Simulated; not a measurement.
TiO (rock salt), relaxed and computed with several functionals (plane waves, PAW).

```json
[
 {"functional": "PBEsol", "a (Å)": "4.224", "ΔH_f (eV/atom)": "-2.41", "B₀ by P(V) fit (GPa)": "248"},
 {"functional": "PBE", "a (Å)": "4.281", "ΔH_f (eV/atom)": "-2.26", "B₀ by P(V) fit (GPa)": "222"},
 {"functional": "LDA", "a (Å)": "4.182", "ΔH_f (eV/atom)": "-2.60", "B₀ by P(V) fit (GPa)": "271"},
 {"functional": "r²SCAN", "a (Å)": "4.257", "ΔH_f (eV/atom)": "-2.47", "B₀ by P(V) fit (GPa)": "242"}
]
```

Standing as an ambient phase not checked: TiO, rock salt. All cells were relaxed under the symmetry of their starts (and spin orders); stability against distortions was not tested throughout. Rows with no word on spin ran without spin polarisation.

Potentials: the later of the program's two PAW sets.

The program is a plane-wave DFT code.

Formation energies count from the lowest solids of the elements computed at the same level, not from gases.
